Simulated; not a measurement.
A relaxed structure of ZrN. These are PBEsol (plane waves to 420 eV, PAW, scalar-relativistic) values and carry that method's errors.

```
CELL_PARAMETERS angstrom
      3.16836     0.00000     0.00000
     -1.58418     2.74388     0.00000
      0.00000     0.00000     5.64538
ATOMIC_POSITIONS crystal
  Zr 0.00000 0.00000 0.50000
  Zr 0.00000 0.00000 0.00000
  N  0.33333 0.66667 0.25000
  N  0.66667 0.33333 0.75000
```

Q: Determine the symmetry and give the standard cell with its independent sites.

A: Space group P6₃/mmc (No. 194); a = 3.1684 Å, b = 3.1684 Å, c = 5.6454 Å, α = 90.00°, β = 90.00°, γ = 120.00°

```json
[
 {"atom": "Zr", "site": "2a", "symmetry": "-3m.", "x": "0.0000", "y": "0.0000", "z": "0.0000"},
 {"atom": "N", "site": "2c", "symmetry": "-6m2", "x": "0.3333", "y": "0.6667", "z": "0.2500"}
]
```

This is the NiAs type.

Q: Give the shortest distances between elements (the closest pairs, up to four, under 3.6 Å).

A: N–Zr 2.31 Å; Zr–Zr 2.82 Å; N–N 3.17 Å.

The volume per atom is 12.27 Å³. The band gap is zero (metallic) and the density of states at the Fermi level is about 0.41 states/eV/atom (0.05 eV Fermi–Dirac broadening, 17×17×8 k-mesh).

No spin polarisation in the result.

The run could not lose the symmetry of its start.

The first start was generated by placing the elements on the sites of a structure type. Materials Project lists a structure of ZrN in the same space group, P6₃/mmc (No. 194); the sites were not compared with it, nor with measured phases. Known forms of ZrN include space group No. 225.
